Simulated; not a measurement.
# Two inputs for SnO2 with hydrogen replacing O

Cell: a supercell of SnO2 (rutile type, P4_2/mnm) built from a measured structure from the Crystallography Open Database (COD), with all atoms left at the host's positions.

Space group Pmm2 (No. 25); a = 6.7005, b = 9.5595, c = 6.7005 Å.

```
site  Wyckoff  site symmetry       x       y       z
 Sn1       1a            mm2  0.0000  0.0000  0.0000
 Sn2       2g            m..  0.0000  0.3333  0.0000
 Sn4       1c            mm2  0.5000  0.0000  0.5000
 Sn5       2h            m..  0.5000  0.3333  0.5000
 Sn7       2g            m..  0.0000  0.1667  0.5000
 Sn8       1b            mm2  0.0000  0.5000  0.5000
Sn10       2h            m..  0.5000  0.1667  0.0000
Sn11       1d            mm2  0.5000  0.5000  0.0000
   H       1a            mm2  0.0000  0.0000  0.3071
 O14       2g            m..  0.0000  0.3333  0.3071
 O16       1c            mm2  0.5000  0.0000  0.8071
 O17       2h            m..  0.5000  0.3333  0.8071
 O19       4i              1  0.3071  0.1667  0.5000
 O20       2f            .m.  0.3071  0.5000  0.5000
 O22       4i              1  0.8071  0.1667  0.0000
 O23       2f            .m.  0.8071  0.5000  0.0000
 O25       1a            mm2  0.0000  0.0000  0.6929
 O26       2g            m..  0.0000  0.3333  0.6929
 O28       1c            mm2  0.5000  0.0000  0.1929
 O29       2h            m..  0.5000  0.3333  0.1929
```

One atom of each set is listed; the run and its k-mesh use a cell of 36 atoms with edges of 6.70, 6.70, 9.56 Å.

Reference run. All values are calculated (DFT, PBE, plane waves and PAW, scalar-relativistic, 420 eV cutoff, Γ-centred 3×3×2 k-points, Fermi–Dirac smearing 0.01 eV, cell charge +1), not measured.

Question: The input is changed as follows: `hamiltonian.xc`: pbe → lda; `scf.mixing.algorithm`: not typed → anderson; `scf.mixing.beta`: not typed → 0.5; `scf.mixing.ndim`: not typed → 4. What happens to V_zz (10²¹ V/m²) and η?

Answer: 

| site | V_zz reference | η reference | V_zz changed | η changed |
| --- | --- | --- | --- | --- |
| Sn1 | 11.67 | 0.95 | 11.08 | 0.98 |
| Sn2 | -5.72 | 0.94 | -5.55 | 0.96 |
| Sn4 | 5.32 | 0.79 | 5.25 | 0.77 |
| Sn5 | 5.77 | 0.66 | 5.67 | 0.64 |
| Sn7 | 10.85 | 0.19 | 10.43 | 0.19 |
| Sn8 | 6.51 | 0.62 | 6.40 | 0.60 |
| Sn10 | -6.43 | 0.39 | -6.24 | 0.42 |
| Sn11 | 5.58 | 0.93 | 5.48 | 0.91 |
| H | -0.55 | 0.57 | -0.54 | 0.58 |
| O16 | -10.56 | 0.11 | -10.54 | 0.10 |
| O19 | -10.89 | 0.32 | -10.84 | 0.30 |
| O25 | -11.72 | 0.14 | -11.66 | 0.11 |

The largest change of V_zz is on Sn1, from 11.67 to 11.08. In per cent, |V_zz| changes by -5 to -1 on Sn, -3 on H, -1 to 0 on O (all sites that start above 0.5). The table leaves out 8 of the 20 sites, with |V_zz| up to 11.38; their tensors move by 0.07 at most along any direction. The statements above cover all sites. SCF iterations: 9 and 10.

On the reference run: The defect repeats with the cell of 36 atoms, so it feels its images: sites between two images don't show the values beside a lone defect, and zeros or small values of η there can come from the images' arrangement. O and Sn carry a gradient in the pure host already, so the values there aren't the defect's effect alone. A uniform background compensates the cell's charge. Without spin–orbit coupling (the program notes it for Sn) the gradients can shift by some per cent, and by up to a factor of two, as the program warns. The cell keeps the host's lattice, where the PBE pressure is 11 GPa (in a charged cell this depends on the convention for the mean potential). The neighbours have not yet relaxed around the defect (largest force 1.5 eV/Å), so a real crystal will differ.

Of two timed runs behind this (inputs of 36 atoms), the shorter took 75 s of wall time and the longer 80 s, on one thread of Intel Xeon Platinum 8488C (Sapphire Rapids). Launch command: `dft run input.yaml --threads 1 --pin off --max-ram 3072MiB --backend cpu --events-out ev --progress --plain --runs-dir out`. The machines were shared with other jobs. The program was a development build.
